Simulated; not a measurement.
# Energy landscape near a LiY3 structure

The calculation used an electronic-structure code, DFT PBEsol, scalar-relativistic, plane waves, PAW.

Plane waves to 420 eV, a k mesh through Γ of 8×8×8 on the computed 4-atom cell and Gaussian smearing (0.10 eV); no spin polarisation.

Reference cell:

```
Li Y
1.0
     4.91971    0.00000    0.00000
     0.00000    4.91971    0.00000
     0.00000    0.00000    4.91971
Li Y
1 3
Direct
  0.00000 0.00000 0.00000
  0.50000 0.50000 0.00000
  0.50000 0.00000 0.50000
  0.00000 0.50000 0.50000
```

Each variant moves atoms of this cell by the vectors given, if any (Å), and then applies a symmetric strain (tensor components, Cartesian axes). The reference cell isn't relaxed at this level. Energies are per atom at zero smearing, counted from the lowest variant. Pressure is positive in compression.

1. strain (xx yy zz yz xz xy, %) 3.15 3.15 3.15 0.00 0.00 0.00
2. strain (xx yy zz yz xz xy, %) 1.29 1.29 1.29 0.00 0.00 0.00
3. strain (xx yy zz yz xz xy, %) 3.77 3.77 3.77 0.00 0.00 0.00
4. strain (xx yy zz yz xz xy, %) 1.67 1.67 1.67 0.00 0.00 0.00
5. strain (xx yy zz yz xz xy, %) 0.55 0.55 0.55 0.00 0.00 0.00

| result | ΔE (meV/atom) | P (GPa) |
| --- | --- | --- |
| A | 59.6 | -4.14 |
| B | 9.7 | -2.55 |
| C | 15.7 | -2.83 |
| D | 44.7 | -3.79 |
| E | 0.0 | -1.97 |

Q: Which variant gave which result?

A: A is 3, B is 2, C is 4, D is 1, E is 5. The pressure falls as the cell grows: from the smallest volume to the largest the variants are 5, 2, 4, 1, 3.

Timing: 5 timed runs behind this (PBEsol single point; inputs of 4 atoms) took 5.2 to 6.7 s of wall time each (median 5.9 s), on one thread (processor not recorded). Launch command: `dft run input.yaml --threads 1 --pin off --max-ram 1331MiB --backend cpu --events-out ev --progress --plain --runs-dir out`. The program was a development build.
